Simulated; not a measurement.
ZrSiO$_{4}$ (zircon type, space group I4_1/amd)

```xyz
12
Lattice="-3.3388 3.3388 3.0120 3.3388 -3.3388 3.0120 3.3388 3.3388 -3.0120" Properties=species:S:1:pos:R:3 pbc="T T T"
O      3.3388     2.1115    -1.0864
O      3.3388     1.2272     2.5924
O      3.3388    -1.2272     2.5924
O      0.0000     1.2272     1.9256
O      1.2272     0.0000     4.0984
O      4.5660     0.0000     0.4196
O      2.1115     0.0000     0.4196
O      2.1115     3.3388     1.0864
Si     0.0000     0.0000     3.0120
Si     3.3388     0.0000     1.5060
Zr     0.0000     3.3388     1.5060
Zr     0.0000     0.0000     0.0000
```

E(V) scan at fixed shape, V₀ the volume above. The atoms relax within the cell's symmetry.

These are PBE (plane waves to 420 eV, PAW, scalar-relativistic) values and carry that method's errors. k mesh 6×6×6 (Γ-centred), Fermi-Dirac smearing 0.05 eV. Energies are smeared free energies. Compression counts positive. With the shape held, the modulus is that of even scaling; a crystal free to change shape is softer. The PAW data are the program's earlier set. ZrSiO4 is run without spin polarisation. ZrSiO4 was relaxed with its symmetry unable to fall. The zero of ΔE is the relaxed starting cell.

```
V (Å³/atom)  ΔE (meV/atom)
-----------  -------------
10.520                29.3
10.655                18.3
10.789                10.1
10.923                 4.4
11.058                 1.1
11.192                 0.0
11.326                 1.0
11.461            withheld
11.595                 8.8
11.729                15.3
11.864                23.4
```

Fit a third-order Birch-Murnaghan form (E₀, V₀, B₀, B₀′ free) to the given rows and predict ΔE at V = 11.461.

Least squares on the 10 given rows: ΔE = E₀ + (9V₀B₀/16)·y²·[2 + (B₀′ − 4)y], y = (V₀/V)^(2/3) − 1, with V₀ = 11.193 Å³/atom, B₀ = 207.2 GPa (160.2 GPa = 1 eV/Å³; the term in eV is multiplied by 1000), B₀′ = 4.51, E₀ = 0.02 meV/atom; root-mean-square residual 0.03 meV/atom. At 11.461 the fit gives 4.0 meV/atom; the calculation gives 4.0 meV/atom, the same to the digits shown. For the pressure the fit gives -4.6 GPa against the computed -4.7 GPa.

(A scan under strain: stresses follow from slopes of the energy per volume, elastic moduli from its curvatures.)
